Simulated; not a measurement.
Consider the following.

AlRu:
```xyz
2
Lattice="2.9762 0.0000 0.0000 0.0000 2.9762 0.0000 0.0000 0.0000 2.9762" Properties=species:S:1:pos:R:3 pbc="T T T"
Al     0.0000     0.0000     0.0000
Ru     1.4881     1.4881     1.4881
```

This is the PBEsol-relaxed structure.

Task: All from DFT-PBEsol with PAW potentials, unless another level is named. Estimate the formation energy from the elements (no fitted shifts).

Result: -0.63 eV/atom.

Task: And the density of states at the Fermi level?

Result: 0.79 states/eV per atom (mean over ±0.08 eV).

Task: Predict the gap with spin–orbit coupling.

Result: none (metallic).

Space group Pm-3m (CsCl type). The PBEsol relaxation kept the symmetry of its start; of distortions, only those at the zone centre were tested. No spin polarisation was allowed. The references are the lowest solids computed at this level, not always the standard phases. Spin–orbit coupling is left out wherever it is not named.

Potentials: the earlier of the program's two PAW sets. The files were generated under PBE; for other functionals the program regenerates the frozen cores, and for LDA and PBEsol the local potential too.
